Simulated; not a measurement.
A starting guess for TeMo:

```yaml
crystal:
  lattice:
    - [3.40794, 0.00000, 0.00000]
    - [0.00000, 3.40794, 0.00000]
    - [0.00000, 0.00000, 3.40794]
  atoms:
    - { symbol: Mo, position: [0.00000, 0.00000, 0.00000] }
    - { symbol: Te, position: [0.50000, 0.50000, 0.50000] }
```

Q: What pressure does PBE (plane waves, PAW) find here?

A: -8.6 GPa.

Q: Cell and atoms are relaxed under the start's symmetry. What changes?

A: The volume shrinks by 6.2 % and the energy changes by -35 meV/atom; space group Pm-3m. Structure at the end of this first relaxation, on a coarse k-mesh:
```yaml
crystal:
  lattice:
    - [3.33644, 0.00000, 0.00000]
    - [0.00000, 3.33644, 0.00000]
    - [0.00000, 0.00000, 3.33644]
  atoms:
    - { symbol: Mo, position: [0.00000, 0.00000, 0.00000] }
    - { symbol: Te, position: [0.50000, 0.50000, 0.50000] }
```

The start of the workflow was typed in or built on a structure type; neither database checked (COD, Materials Project) lists it. Whether it is the stable phase at ambient conditions was not checked. The PBE relaxation kept the symmetry of its start; its stability against distortions is not shown here. The run is not spin-polarised. Its formation energy is positive at this level, so the cell may be metastable or incomplete. Scalar-relativistic: spin–orbit coupling is off unless named, which matters more the heavier the elements.

Potentials: the earlier of the program's two PAW sets.
